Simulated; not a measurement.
Is this Sr₇Tl stable against decomposition?

Method: DFT PBE, scalar-relativistic, plane waves, PAW. All cells share a 420 eV cutoff and Γ-centred k meshes spaced at most about 0.3 Å⁻¹ (about 0.25 or finer for metals, 2π included). No spin polarisation.

The zero of energy is the elements' standard structures at the same level; no fitted shifts are applied.

All energies are static (0 K, no zero-point motion). Spin–orbit coupling, which can matter for Tl, is left out.

The competitors are the elements and 5 reference phases of this chemical system (from databases or known types: Sr3Tl5, Sr5Tl3, SrTl, SrTl2, SrTl3), relaxed at the same level; other known phases may be missing.

The candidate was reached from: Mg7Sn type (P-6m2).

```cif
data_structure
_symmetry_space_group_name_H-M 'P-6m2'
_symmetry_Int_Tables_number 187
_cell_length_a 8.3103
_cell_length_b 8.3103
_cell_length_c 6.6178
_cell_angle_alpha 90.000
_cell_angle_beta 90.000
_cell_angle_gamma 120.000
_cell_volume 395.80
loop_
_atom_site_label
_atom_site_type_symbol
_atom_site_symmetry_multiplicity
_atom_site_Wyckoff_symbol
_atom_site_fract_x
_atom_site_fract_y
_atom_site_fract_z
_atom_site_occupancy
Sr1 Sr 3 j 0.49961 0.99921 0.00000 1
Sr2 Sr 3 k 0.32344 0.16172 0.50000 1
Sr3 Sr 1 d 0.33333 0.66667 0.50000 1
Tl1 Tl 1 a 0.00000 0.00000 0.00000 1
```

Question: Into what would it decompose?

Answer: Its formation energy is -0.016 eV/atom. The lowest competing mixture at this composition is this:

```json
{"phase": "Sr", "space group": "-", "source": "element", "share of atoms": "0.7500", "ΔE_f (eV/atom)": "0.000"}
{"phase": "SrTl", "space group": "Pm-3m (No. 221)", "source": "Materials Project", "share of atoms": "0.2500", "ΔE_f (eV/atom)": "-0.435"}
```

The mixture lies at -0.109 eV/atom, and the candidate lies 93 meV/atom above it. The candidate matches no cell in the subsets of the Crystallography Open Database and the Materials Project at hand. Checks: imaginary modes at Γ (to 29i cm⁻¹). So it is a saddle point, neither stable nor metastable.
